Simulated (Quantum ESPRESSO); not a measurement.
## Li6MgBr8 (changed cell): field gradients at the nuclei

```yaml
crystal:
  lattice:
    - [0.00000, 5.40462, 5.56840]
    - [5.40462, 0.00000, 5.56840]
    - [5.40462, 5.40462, 0.00000]
  atoms:
    - { symbol: Li, position: [0.00000, 0.50000, 0.00000] }
    - { symbol: Li, position: [0.50000, 0.00000, 0.00000] }
    - { symbol: Li, position: [0.50000, 0.00000, 0.50000] }
    - { symbol: Li, position: [0.00000, 0.50000, 0.50000] }
    - { symbol: Li, position: [0.00000, 0.00000, 0.50000] }
    - { symbol: Li, position: [0.50000, 0.50000, 0.00000] }
    - { symbol: Mg, position: [0.00000, 0.00000, 0.00000] }
    - { symbol: Br, position: [0.25000, 0.25000, 0.25000] }
    - { symbol: Br, position: [0.75000, 0.75000, 0.75000] }
    - { symbol: Br, position: [0.24662, 0.75338, 0.24662] }
    - { symbol: Br, position: [0.75338, 0.24662, 0.75338] }
    - { symbol: Br, position: [0.24662, 0.75338, 0.75338] }
    - { symbol: Br, position: [0.75338, 0.24662, 0.24662] }
    - { symbol: Br, position: [0.24167, 0.24167, 0.75833] }
    - { symbol: Br, position: [0.75833, 0.75833, 0.24167] }
```
The cell was made here from a computed Materials Project entry: strained by +2 % along the cube axis and by -1 % across it, atoms relaxed (PBE without dispersion, pw.x of a modified build of Quantum ESPRESSO, symmetry kept). The parent is Li6MgBr8 in Fm-3m; whether this form has been observed was not checked. Stability against distortions was not tested.

Principal values are ordered |Vxx| ≤ |Vyy| ≤ |Vzz|, η = (Vxx − Vyy)/Vzz, and C_Q = eQVzz/h is given by its size. Cores are frozen. Against all-electron runs on small test molecules, this scheme's |Vzz| missed by −5 % on Br. Mg had no test against all-electron runs.

Quadrupole moments taken as inputs (sizes, barn, from the tables of PySCF and pymatgen): ⁷Li 0.0401, ²⁵Mg 0.199, ⁷⁹Br 0.313.

Question: What do the calculations give at each independent site (field gradients by a PBE PAW density (pw.x of Quantum ESPRESSO, JTH datasets) with the all-electron reconstruction of Petrilli and co-workers, 20 Ha, k-mesh 4×4×4 through Γ)?

Answer: 
```tsv
site	site symmetry	Vzz (10²¹ V/m²)	η_Q	∣C_Q∣ (MHz)
Li1 (atoms 1, 2, 3, 4)	2/m	under 0.2	–	under 0.19 (⁷Li)
Li2 (atoms 5, 6)	mmm	under 0.2	–	under 0.19 (⁷Li)
Mg (atom 7)	4/mmm	0.22	0.00	1.07 (²⁵Mg)
Br1 (atoms 8, 9)	-4m2	-0.42	0.00	3.21 (⁷⁹Br)
Br2 (atoms 10, 11, 12, 13)	m2m	1.37	0.36	10.4 (⁷⁹Br)
Br3 (atoms 14, 15)	4mm	1.26	0.00	9.52 (⁷⁹Br)
```
